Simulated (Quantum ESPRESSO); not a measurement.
# An isovalent swap in CaHI: field gradients

Host, cell and atoms relaxed with PBE and no dispersion term (field gradients by PBE PAW (JTH datasets; density from pw.x of a modified build of Quantum ESPRESSO, gradients reconstructed from it by a script), 30 Ha, k-mesh 6×6×3 through Γ):

| site | site symmetry | Vzz (a.u.) | η_Q | ∣C_Q∣ (MHz) |
|---|---|---|---|---|
| Ca (atoms 1, 2) | 4mm | 0.143 | 0.00 | 1.38 (⁴³Ca) |
| H (atoms 3, 4) | -4m2 | under 0.02 | – | under 0.013 (²H) |
| I (atoms 5, 6) | 4mm | -0.113 | 0.00 | 18.5 (¹²⁷I) |

Its cell: a = b = 4.0204 Å, c = 9.8150 Å, α = β = γ = 90.00°.

Changed cell (atom 1 is the new one; 30 Ha, k-mesh 6×6×3 through Γ):

```yaml
crystal:
  lattice:
    - [3.85838, 0.00000, 0.00000]
    - [0.00000, 3.85838, 0.00000]
    - [0.00000, 0.00000, 9.88445]
  atoms:
    - { symbol: Mg, position: [0.00000, 0.50000, 0.11082] }
    - { symbol: Ca, position: [0.50000, 0.00000, 0.88390] }
    - { symbol: H, position: [0.50000, 0.50000, 0.00780] }
    - { symbol: H, position: [0.00000, 0.00000, 0.00780] }
    - { symbol: I, position: [0.00000, 0.50000, 0.71405] }
    - { symbol: I, position: [0.50000, 0.00000, 0.27563] }
```
The cell was made here from a computed Materials Project entry: one of 2 Ca replaced by Mg, cell and atoms relaxed (PBE without dispersion, pw.x of Quantum ESPRESSO, symmetry kept). The parent is CaHI in P4/nmm; whether this form has been observed was not checked. The swapped cell is a model, not a known phase. Stability against distortions was not tested. The layers lie 4.3 Å apart; this gap hangs on dispersion, and neither it nor the stacking was checked against the measured crystal.

Quadrupole moments taken as inputs (sizes, barn, from the tables of PySCF and pymatgen): ⁴³Ca 0.0408, ²H 0.00286, ¹²⁷I 0.696, ²⁵Mg 0.199.

Principal values are ordered |Vxx| ≤ |Vyy| ≤ |Vzz|, η = (Vxx − Vyy)/Vzz, and C_Q = eQVzz/h is given by its size. Cores are frozen. Mg, Ca, I had no test against all-electron runs. Spin–orbit coupling is left out, a limit on I. The structure is static (0 K, no zero-point motion).

Q: What do the sites of the changed cell show?

A: 
```json
[
 {"site": "Mg (atom 1)", "distance to atom 1 (Å)": "–", "Vzz (a.u.)": "0.052", "η_Q": "0.00", "∣C_Q∣ (MHz)": "2.45"},
 {"site": "Ca (atom 2)", "distance to atom 1 (Å)": "3.53", "Vzz (a.u.)": "0.146", "η_Q": "0.00", "∣C_Q∣ (MHz)": "1.40"},
 {"site": "H (atoms 3, 4)", "distance to atom 1 (Å)": "2.18", "Vzz (a.u.)": "under 0.02", "η_Q": "–", "∣C_Q∣ (MHz)": "under 0.013"},
 {"site": "I1 (atom 5)", "distance to atom 1 (Å)": "3.92", "Vzz (a.u.)": "0.484", "η_Q": "0.00", "∣C_Q∣ (MHz)": "79.2"},
 {"site": "I2 (atom 6)", "distance to atom 1 (Å)": "3.18", "Vzz (a.u.)": "-0.448", "η_Q": "0.00", "∣C_Q∣ (MHz)": "73.3"}
]
```
The swap repeats in every cell, so this is an ordered compound and not a dilute impurity.
